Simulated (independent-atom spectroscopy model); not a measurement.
**X-ray reflectivity of SnO₂ / Si**

Model calculation of the specular X-ray reflectivity by Parratt recursion with Névot-Croce roughness and Henke factors; no beam divergence or background; θ is the grazing angle of incidence, not 2θ. Photon energy 17479.3 eV; layers from the top.

| layer | density (g/cm³) | thickness (nm) | roughness of its top (nm) |
| --- | --- | --- | --- |
| SnO₂ | 6.21 | 20.9 | 0.83 |
| Si | 2.33 | substrate | 0.5 |

| θ (°) | log₁₀ R |
| --- | --- |
| 0.07 | -0.01 |
| 0.09 | -0.01 |
| 0.11 | -0.02 |
| 0.13 | -0.04 |
| 0.15 | -0.10 |
| 0.17 | -0.60 |
| 0.19 | -1.46 |
| 0.21 | -1.11 |
| 0.23 | -1.60 |
| 0.25 | -2.84 |
| 0.27 | -1.97 |
| 0.29 | -1.92 |
| 0.31 | -2.38 |
| 0.33 | -3.71 |
| 0.35 | -2.73 |
| 0.37 | -2.52 |
| 0.39 | -2.78 |
| 0.41 | -3.74 |
| 0.43 | -3.71 |
| 0.45 | -3.13 |
| 0.47 | -3.15 |
| 0.49 | -3.63 |
| 0.51 | -6.35 |
| 0.53 | -3.90 |
| 0.55 | -3.61 |
| 0.57 | -3.78 |
| 0.59 | -4.49 |
| 0.61 | -5.20 |
| 0.63 | -4.23 |
| 0.65 | -4.11 |
| 0.67 | -4.39 |
| 0.69 | -5.27 |
| 0.71 | -5.14 |
| 0.73 | -4.62 |
| 0.75 | -4.62 |
| 0.77 | -4.98 |
| 0.79 | -5.70 |
| 0.81 | -5.33 |
| 0.83 | -5.04 |
| 0.85 | -5.12 |
| 0.87 | -5.50 |
| 0.89 | -5.90 |
| 0.91 | -5.62 |
| 0.93 | -5.48 |
| 0.95 | -5.61 |
| 0.97 | -5.95 |
| 0.99 | -6.13 |
| 1.01 | -5.96 |
| 1.03 | -5.92 |
| 1.05 | -6.07 |
| 1.07 | -6.33 |
| 1.09 | -6.41 |
| 1.11 | -6.33 |
| 1.13 | -6.35 |
| 1.15 | -6.51 |
| 1.17 | -6.69 |
| 1.19 | -6.74 |
| 1.21 | -6.73 |
| 1.23 | -6.79 |
| 1.25 | -6.93 |

The reflectivity stays below one half from 0.17° on. Away from its ends the grid shows 11 minima deeper than 0.02 in log₁₀ R, and log₁₀ R is -6.9 at 1.25°.
